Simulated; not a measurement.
Method: DFT PBEsol, scalar-relativistic, plane waves, PAW. Cutoff 420 eV, Γ-centred k meshes of 1152 to 2560 points, fixed occupations in insulators, in metals Fermi–Dirac smearing of 0.15 eV (Gaussian, 0.2 eV, where magnetic), no spin polarisation. Some cells are trial structures made by swapping elements. Values of metals depend on mesh and smearing. Spin–orbit coupling is left out. Each crystal stands at its own equilibrium volume, in the symmetry named.

**Question.** Order these crystals by the bulk modulus (Hill), lowest first.
A. Sn2Pt (Fm-3m, 3 atoms in the cell, 22.4 Å³/atom, Pt next to 8 Sn)
B. TaRe (Cmmm, 2 atoms in the cell, 15.9 Å³/atom, Ta next to 4 Re and 4 Ta)
C. KLi (P-6m2, 2 atoms in the cell, 44.2 Å³/atom, K next to 6 Li and 6 K)

**Answer.** C (6 GPa), A (106 GPa), B (295 GPa).

Time and hardware: 3 timed runs behind this (PBEsol elastic-constant; inputs of 2 to 3 atoms) took 3.9 to 10 min of wall time each, on one thread of Arm Neoverse V1 (where recorded). Some hosts were shared, so the times are rough. The program was a development build.
